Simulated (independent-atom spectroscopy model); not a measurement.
## X-ray reflectivity of Hf / Si

Model calculation of the specular X-ray reflectivity by Parratt recursion with Névot-Croce roughness and Henke factors; no beam divergence or background; θ is the grazing angle of incidence, not 2θ. Photon energy 8047.8 eV; layers from the top.

| layer | density (g/cm³) | thickness (nm) | roughness of its top (nm) |
| --- | --- | --- | --- |
| Hf | 12.21 | 27.7 | 0.19 |
| Si | 2.33 | substrate | 0.48 |

(θ (°), log₁₀ R): (0.090, -0.01), (0.130, -0.02), (0.170, -0.03), (0.210, -0.04), (0.250, -0.05), (0.290, -0.06), (0.330, -0.08), (0.370, -0.11), (0.410, -0.18), (0.450, -0.53), (0.490, -0.73), (0.530, -1.34), (0.570, -1.20), (0.610, -1.35), (0.650, -2.10), (0.690, -1.58), (0.730, -1.74), (0.770, -2.54), (0.810, -2.01), (0.850, -1.96), (0.890, -2.58), (0.930, -2.60), (0.970, -2.21), (1.010, -2.46), (1.050, -3.21), (1.090, -2.64), (1.130, -2.51), (1.170, -2.96), (1.210, -3.33), (1.250, -2.79), (1.290, -2.82), (1.330, -3.41), (1.370, -3.37), (1.410, -2.99), (1.450, -3.13), (1.490, -3.75), (1.530, -3.46), (1.570, -3.19), (1.610, -3.42), (1.650, -3.97), (1.690, -3.57), (1.730, -3.40), (1.770, -3.68), (1.810, -4.10), (1.850, -3.71), (1.890, -3.60), (1.930, -3.91), (1.970, -4.21), (2.010, -3.85), (2.050, -3.80), (2.090, -4.12), (2.130, -4.30), (2.170, -3.99), (2.210, -3.98), (2.250, -4.30), (2.290, -4.40), (2.330, -4.14), (2.370, -4.16), (2.410, -4.46), (2.450, -4.50)

The reflectivity stays below one half from 0.45° on. Away from its ends the grid shows 13 minima deeper than 0.02 in log₁₀ R, and log₁₀ R is -4.5 at 2.45°. Above the critical angle this step would barely resolve the fastest fringes.
